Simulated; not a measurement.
A relaxed structure of Zr. Calculation: PBE (plane waves to 420 eV, PAW, scalar-relativistic).

```xyz
2
Lattice="3.2317 0.0000 0.0000 -1.6159 2.7987 0.0000 0.0000 0.0000 5.1741" Properties=species:S:1:pos:R:3 pbc="T T T"
Zr     1.6159     0.9329     1.2935
Zr     0.0000     1.8658     3.8806
```

**Question.** Determine the symmetry and give the standard cell with its independent sites.

**Answer.** Space group P6₃/mmc (No. 194); a = b = 3.232 Å, c = 5.174 Å, α = β = 90.00°, γ = 120.00°

| atom | site | symmetry | x | y | z |
|---|---|---|---|---|---|
| Zr | 2d | -6m2 | 0.6667 | 0.3333 | 0.2500 |

This is the hcp (Mg type).

**Question.** Give the shortest distances between elements (the closest pairs, up to four, under 3.6 Å).

**Answer.** Zr–Zr 3.19 Å.

| Property | Result |
|---|---|
| Volume per atom | 23.40 Å³ |
| Band gap | no gap (metallic) |
| Density of states at the Fermi level | about 0.97 states/eV/atom (0.05 eV Fermi–Dirac broadening, 17×17×9 k-mesh) |

No spin polarisation in the result.

The run could not lose the symmetry of its start.

It was reached from a disturbed copy of a Pa-3 (No. 205) cell, against which it lies -0.10 eV/atom.
